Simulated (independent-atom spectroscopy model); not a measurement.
GdSnRh: calculated X-ray and electron spectroscopy data

Density 9.958 g/cm³ (from a cell in the Crystallography Open Database); formula mass 379 g/mol; mass fractions Gd 41.5 %, Sn 31.3 %, Rh 27.2 %.

**Electron-excited X-ray lines.** Line intensities are computed for a thin foil, without absorption or detector efficiency. Only a fixed set of main lines is modelled (Kα, Kβ; from Sc Lℓ, Lη, Lα, Lβ1-4,6,15, Lγ1-3; from Gd Mα and Mβ, which are rough), and Siegbahn partners within 80 eV are merged at their weighted mean. Lines under 0.5 % are left out.

Conditions: 120 keV beam, spectrum up to 20 keV.

```tsv
energy (keV)	assignment	relative intensity
1.185	Gd Mα1,2	53.0
1.217	Gd Mβ	21.2
2.377	Rh Lℓ	3.7
2.519	Rh Lη	1.1
2.696	Rh Lα1,2	100.0
2.834	Rh Lβ1	36.3
2.906	Rh Lβ3,4	8.4
2.923	Rh Lβ6	0.69
3.001	Rh Lβ2,15	6.7
3.045	Sn Lℓ	3.4
3.144	Rh Lγ1	2.5
3.272	Sn Lη	1.1
3.364	Rh Lγ2,3	1.4
3.443	Sn Lα1,2	90.9
3.663	Sn Lβ1	38.4
3.734	Sn Lβ3,4	16.0
3.792	Sn Lβ6	0.69
3.905	Sn Lβ2,15	10.8
4.132	Sn Lγ1	4.6
4.376	Sn Lγ2,3	3.2
5.362	Gd Lℓ	3.5
6.050	Gd Lη	1.0
6.054	Gd Lα1,2	84.8
6.687	Gd Lβ4	7.3
6.713	Gd Lβ1	37.8
6.832	Gd Lβ3	10.4
6.867	Gd Lβ6	0.82
7.102	Gd Lβ2,15	14.4
7.790	Gd Lγ1	6.6
8.098	Gd Lγ2,3	4.3
```

**Photoelectron survey.** Peak areas are calculated for a homogeneous solid (computed cross sections, dipole angular factors, TPP-2M paths, tabulated binding energies of the elements, no chemical shifts). The TPP-2M gap parameter is set to 0, which shortens the paths if the solid is an insulator. At this photon energy non-dipole terms are ignored and TPP-2M is extrapolated. Listed are full shells bound by more than 14 eV, with kinetic energy above 150 eV and area above 1 % of the strongest (a doublet is listed only if both partners pass the cuts on binding and kinetic energy, and then whole if its stronger partner passes 1 %); Auger lines and the 2s levels of N, O and F are left out, and shallow levels are bands in real solids.

Conditions: photon energy 9251.7 eV, 45° between source and analyser.

```
binding energy (eV)  assignment  relative intensity
               20.0       Gd 5p                 2.6
               36.0       Gd 5s                 1.3
               47.3    Rh 4p3/2                 2.0
               50.5    Rh 4p1/2                 1.1
               81.4       Rh 4s                 2.0
               83.6       Sn 4p                 5.7
              137.1       Sn 4s                 3.1
              142.6       Gd 4d                 8.6
              271.0    Gd 4p3/2                11.3
              286.0    Gd 4p1/2                 6.8
              307.2    Rh 3d5/2                 2.2
              311.9    Rh 3d3/2                 1.6
              378.6       Gd 4s                 7.0
              484.9    Sn 3d5/2                 4.8
              493.2    Sn 3d3/2                 3.4
              496.5    Rh 3p3/2                12.1
              521.3    Rh 3p1/2                 6.9
              628.1       Rh 3s                10.4
              714.6    Sn 3p3/2                18.9
              756.5    Sn 3p1/2                11.0
              884.7       Sn 3s                13.9
             1189.6    Gd 3d5/2                22.7
             1221.9    Gd 3d3/2                16.7
             1544.0    Gd 3p3/2                46.3
             1688.0    Gd 3p1/2                27.3
             1881.0       Gd 3s                24.5
             3004.0    Rh 2p3/2                57.9
             3146.0    Rh 2p1/2                33.0
             3412.0       Rh 2s                40.2
             3929.0    Sn 2p3/2                79.9
             4156.0    Sn 2p1/2                45.5
             4465.0       Sn 2s                43.6
             7243.0    Gd 2p3/2               100.0
             7930.0    Gd 2p1/2                44.1
             8376.0       Gd 2s                18.5
```

**Photon attenuation.** Mixture-rule values, computed from tabulated elemental coefficients (Elam et al. 2002): photoabsorption, coherent and incoherent scattering.

```csv
hν (keV),μ/ρ (cm²/g),half-value layer (mm),photo (%),coherent (%),incoherent (%)
8.048,294.7,0.00236,98.8,1.2,0.0
17.48,41.80,0.0167,96.0,3.9,0.2
25.6,26.43,0.0263,95.9,3.7,0.4
30,28.12,0.0248,96.9,2.8,0.4
45.5,9.310,0.0748,94.3,4.5,1.2
122.1,1.299,0.536,85.6,6.1,8.3
356,0.1495,4.66,37.9,7.4,54.7
511,0.09938,7.00,22.6,5.5,71.9
```
